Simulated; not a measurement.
HfSi:
Space group Pnma (No. 62); a = 6.8220 Å, b = 3.7588 Å, c = 5.2024 Å, α = 90.00°, β = 90.00°, γ = 90.00°

```json
[
 {"atom": "Si", "site": "4c", "symmetry": ".m.", "x": "0.0432", "y": "0.2500", "z": "0.6402"},
 {"atom": "Hf", "site": "4c", "symmetry": ".m.", "x": "0.1755", "y": "0.2500", "z": "0.1264"}
]
```

Relaxed with PBEsol in a plane-wave PAW code. Indices refer to the conventional cell of Pnma, a = 6.822 Å, b = 3.759 Å, c = 5.202 Å, α = 90.00°, β = 90.00°, γ = 90.00°.

Problem. Simulate the powder diffraction pattern (Mo Kα, λ = 0.71073 Å; lines above 1 %) up to 2θ = 45°.

Solution. Simulated powder pattern, Mo Kα, λ = 0.71073 Å (kinematic, ideal powder, no thermal factors, no anomalous dispersion; the 30 strongest lines at most, above 1 %, up to 2θ = 45°):

```json
[
 {"2θ (°)": "9.86", "d (Å)": "4.137", "I/Imax (%)": "16", "hkl": "(101)"},
 {"2θ (°)": "11.96", "d (Å)": "3.411", "I/Imax (%)": "23", "hkl": "(200)"},
 {"2θ (°)": "13.40", "d (Å)": "3.047", "I/Imax (%)": "60", "hkl": "(011)"},
 {"2θ (°)": "14.31", "d (Å)": "2.853", "I/Imax (%)": "39", "hkl": "(201)"},
 {"2θ (°)": "14.68", "d (Å)": "2.782", "I/Imax (%)": "100", "hkl": "(111)"},
 {"2θ (°)": "16.17", "d (Å)": "2.526", "I/Imax (%)": "87", "hkl": "(210)"},
 {"2θ (°)": "16.81", "d (Å)": "2.430", "I/Imax (%)": "87", "hkl": "(102)"},
 {"2θ (°)": "17.99", "d (Å)": "2.272", "I/Imax (%)": "47", "hkl": "(211)"},
 {"2θ (°)": "19.64", "d (Å)": "2.084", "I/Imax (%)": "39", "hkl": "(301)"},
 {"2θ (°)": "20.05", "d (Å)": "2.041", "I/Imax (%)": "45", "hkl": "(112)"},
 {"2θ (°)": "21.80", "d (Å)": "1.879", "I/Imax (%)": "34", "hkl": "(020)"},
 {"2θ (°)": "25.33", "d (Å)": "1.621", "I/Imax (%)": "21", "hkl": "(401)"},
 {"2θ (°)": "26.09", "d (Å)": "1.575", "I/Imax (%)": "12", "hkl": "(013)"},
 {"2θ (°)": "26.17", "d (Å)": "1.569", "I/Imax (%)": "16", "hkl": "(221)"},
 {"2θ (°)": "26.37", "d (Å)": "1.558", "I/Imax (%)": "47", "hkl": "(312)"},
 {"2θ (°)": "26.45", "d (Å)": "1.553", "I/Imax (%)": "20", "hkl": "(410)"},
 {"2θ (°)": "26.78", "d (Å)": "1.534", "I/Imax (%)": "21", "hkl": "(113)"},
 {"2θ (°)": "27.66", "d (Å)": "1.487", "I/Imax (%)": "45", "hkl": "(122)"},
 {"2θ (°)": "28.79", "d (Å)": "1.430", "I/Imax (%)": "10", "hkl": "(213)"},
 {"2θ (°)": "29.50", "d (Å)": "1.396", "I/Imax (%)": "25", "hkl": "(321)"},
 {"2θ (°)": "29.87", "d (Å)": "1.379", "I/Imax (%)": "13", "hkl": "(303)"},
 {"2θ (°)": "31.71", "d (Å)": "1.301", "I/Imax (%)": "11", "hkl": "(004)"},
 {"2θ (°)": "33.16", "d (Å)": "1.245", "I/Imax (%)": "10", "hkl": "(511)"},
 {"2θ (°)": "33.66", "d (Å)": "1.227", "I/Imax (%)": "17", "hkl": "(421)"},
 {"2θ (°)": "35.80", "d (Å)": "1.156", "I/Imax (%)": "18", "hkl": "(214)"},
 {"2θ (°)": "35.99", "d (Å)": "1.150", "I/Imax (%)": "13", "hkl": "(512)"},
 {"2θ (°)": "37.28", "d (Å)": "1.112", "I/Imax (%)": "13", "hkl": "(323)"},
 {"2θ (°)": "38.81", "d (Å)": "1.069", "I/Imax (%)": "12", "hkl": "(024)"},
 {"2θ (°)": "41.15", "d (Å)": "1.011", "I/Imax (%)": "12", "hkl": "(332)"},
 {"2θ (°)": "41.76", "d (Å)": "0.997", "I/Imax (%)": "9.7", "hkl": "(414)"}
]
```

The workflow started from an entry of the Crystallography Open Database (COD). Whether it is the stable phase at ambient conditions was not checked. The cell was relaxed with PBEsol under the symmetry of its start; whether a distortion lowers the energy is not shown. No spin polarisation was allowed. Spin–orbit coupling is left out wherever it is not named.

Potentials: the later of the program's two PAW sets.
